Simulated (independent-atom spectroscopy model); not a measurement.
## X-ray reflectivity of TiSi₂ / BaTiO₃ / Pd / InP / GaN

Model calculation of the specular X-ray reflectivity by Parratt recursion with Névot-Croce roughness and Henke factors; no beam divergence or background; θ is the grazing angle of incidence, not 2θ. Photon energy 8047.8 eV; layers from the top.

```tsv
layer	density (g/cm³)	thickness (nm)	roughness of its top (nm)
TiSi₂	3.69	5.74	0.95
BaTiO₃	5.98	1.73	0.48
Pd	10.33	53.1	0.16
InP	4.28	21.1	0.33
GaN	6.15	substrate	0.78
```

(θ (°), log₁₀ R): (0.060, -0.01), (0.070, -0.01), (0.080, -0.01), (0.090, -0.01), (0.100, -0.02), (0.110, -0.02), (0.120, -0.02), (0.130, -0.02), (0.140, -0.02), (0.150, -0.03), (0.160, -0.03), (0.170, -0.03), (0.180, -0.03), (0.190, -0.04), (0.200, -0.04), (0.210, -0.04), (0.220, -0.05), (0.230, -0.05), (0.240, -0.06), (0.250, -0.06), (0.260, -0.06), (0.270, -0.07), (0.280, -0.08), (0.290, -0.08), (0.300, -0.09), (0.310, -0.10), (0.320, -0.11), (0.330, -0.13), (0.340, -0.14), (0.350, -0.16), (0.360, -0.18), (0.370, -0.21), (0.380, -0.24), (0.390, -0.28), (0.400, -0.33), (0.410, -0.40), (0.420, -0.49), (0.430, -0.62), (0.440, -0.79), (0.450, -0.97), (0.460, -1.15), (0.470, -1.26), (0.480, -1.31), (0.490, -1.44), (0.500, -1.58), (0.510, -1.57), (0.520, -1.50), (0.530, -1.53), (0.540, -1.69), (0.550, -1.84)

The reflectivity stays below one half from 0.4° on. Away from its ends the grid shows 1 minimum deeper than 0.02 in log₁₀ R, and log₁₀ R is -1.8 at 0.55°.
